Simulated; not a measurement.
According to DFT-PBE with PAW potentials, Co2N in the orthorhombic phase (Pnnm; Co on 4g, N on 2a) relaxes to a = 4.287 Å, b = 4.539 Å, c = 2.826 Å. N has 6 nearest neighbours from 1.87 Å (octahedral). Against the elements it lies at 0.095 eV/atom, with no fitted shifts.

Electronic character: metallic (no gap). The magnetic state found is non-magnetic (starting moments vanished).

An equation-of-state fit gives a bulk modulus of 244 GPa.

The workflow started from an entry of the Crystallography Open Database (COD). Its standing as an ambient phase is unchecked. The cell was relaxed with PBE under the symmetry of its start; its stability against distortions is not shown here. The workflow began spin-polarised and lost its moments. The references are the lowest solids computed at this level, not always the standard phases (solids in place of the gases).

Potentials: the later of the program's two PAW sets.
